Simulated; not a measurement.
With PBE (plane waves, PAW), CdNi$_{3}$N in the anti-perovskite structure (Pm-3m) relaxes to a = 3.856 Å. Cd has 12 nearest neighbours from 2.73 Å (cuboctahedral); N has 6 nearest neighbours from 1.93 Å (octahedral). Its formation energy from the elements is -5.2 kJ/mol-atom, with no fitted shifts.

Electronic character: metallic (no gap). The magnetic state found is non-magnetic (starting moments vanished).

The bulk modulus is 183 GPa.

The workflow started from an entry of the Crystallography Open Database (COD). Whether it is the stable phase at ambient conditions was not checked. Symmetry was held in the PBE relaxation; whether a distortion lowers the energy is not shown. The workflow began spin-polarised and lost its moments. The references are the lowest solids computed at this level, not always the standard phases (solids in place of the gases). Spin–orbit coupling is left out wherever it is not named.

Potentials: the later of the program's two PAW sets.
